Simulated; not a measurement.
# (O,Te) mixing in the structure of TiO2

Level of theory: DFT PBE, scalar-relativistic, plane waves, PAW. (420 eV cutoff, 8×8×8 k-mesh, Gaussian smearing of 0.10 eV, no spin polarisation)

The relaxed crystal:

```
Ti O
1.0
    -4.64332    0.00000    2.96387
     4.64332    0.00000    2.96387
     0.00000    4.64332   -2.96387
Ti O
4 8
Direct
  0.00000 0.50000 0.50000
  0.50000 0.00000 0.50000
  0.25000 0.25000 0.00000
  0.75000 0.75000 0.00000
  0.25000 0.94487 0.69487
  0.75000 0.44487 0.69487
  0.69487 0.50000 0.19487
  0.19487 0.00000 0.19487
  0.30513 0.50000 0.80513
  0.80513 0.00000 0.80513
  0.25000 0.55513 0.30513
  0.75000 0.05513 0.30513
```

Te takes some of the 8 O sites (atoms counted from 1 in the order above); cell and atoms are relaxed within the symmetry of each ordered start. The mixing energy is per mixed site over the two end members in this structure and cell, which needn't be the stable phases, so a gain doesn't show that the mixture is stable. These are small ordered cells, not random alloys. Gaps are Kohn–Sham gaps over the whole zone.

Spin-orbit coupling is left out, which matters for the bands and energies of heavy elements.

End members: TiO2 at 10.65 Å³/atom and TiTe2 at 28.63 Å³/atom.

Question: Do O and Te mix with a gain or a cost in energy here?

Answer: With a cost in all cells computed: 560.5 meV/site at x = 0.250 (sites 5 12).

Question: How well does Vegard's rule hold for the volume?

Answer: The excess over the straight line is -9.63 % at x = 0.250.

Cost: 3 runs of about 13 core-minutes in all, on Intel Xeon 6975P-C (Granite Rapids) (shared hosts).